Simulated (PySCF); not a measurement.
A molecule has these computed properties:

| Property | Result |
|---|---|
| highest occupied level (CAM-B3LYP/def2-TZVP, PySCF; gas phase, geometry B3LYP-D3(BJ)/def2-SVP) | -13.50 eV |
| dipole moment (PBE/def2-TZVP, PySCF; gas phase, geometry B3LYP-D3(BJ)/def2-SVP) | 0.00 D |
| highest occupied level (PBE/def2-TZVP, PySCF; gas phase, geometry B3LYP-D3(BJ)/def2-SVP) | -9.78 eV |
| orbital gap (CAM-B3LYP/def2-TZVP, PySCF; gas phase, geometry B3LYP-D3(BJ)/def2-SVP) | 11.79 eV |
| highest occupied level (B3LYP/def2-TZVP, PySCF; gas phase, geometry B3LYP-D3(BJ)/def2-SVP) | -11.58 eV |
| orbital gap (B3LYP/def2-TZVP, PySCF; gas phase, geometry B3LYP-D3(BJ)/def2-SVP) | 8.55 eV |
| dipole moment (CAM-B3LYP/def2-TZVP, PySCF; gas phase, geometry B3LYP-D3(BJ)/def2-SVP) | 0.00 D |
| dipole moment (B3LYP/def2-TZVP, PySCF; gas phase, geometry B3LYP-D3(BJ)/def2-SVP) | 0.00 D |
| orbital gap (PBE/def2-TZVP, PySCF; gas phase, geometry B3LYP-D3(BJ)/def2-SVP) | 6.14 eV |

Problem. Identify it.
A. CH3BrFGa (SMILES [CH3][Ga]([F])[Br])
B. C2H9FOSi2 (SMILES OC[Si@H](F)C[SiH3])
C. C4H6F2 (SMILES CC(C)=C(F)F)
D. F6Ga2 (the fluorine-bridged dimer Ga2(μ-F)2F4)

Solution. D, F6Ga2 (the fluorine-bridged dimer Ga2(μ-F)2F4, point group D2h). The others differ: C4H6F2 (SMILES CC(C)=C(F)F) has dipole moment 1.67 D (B3LYP/def2-TZVP, PySCF; gas phase, geometry PBE0-D3(BJ)/def2-SVP) and dipole moment 1.49 D (PBE/def2-TZVP, PySCF; gas phase, geometry PBE0-D3(BJ)/def2-SVP); CH3BrFGa (SMILES [CH3][Ga]([F])[Br]) has dipole moment 2.93 D (PBE/def2-TZVP, PySCF) and highest occupied level -7.19 eV (PBE/def2-TZVP, PySCF); C2H9FOSi2 (SMILES OC[Si@H](F)C[SiH3]) has highest occupied level -6.05 eV (PBE/def2-TZVP, PySCF) and orbital gap 5.19 eV (PBE/def2-TZVP, PySCF).
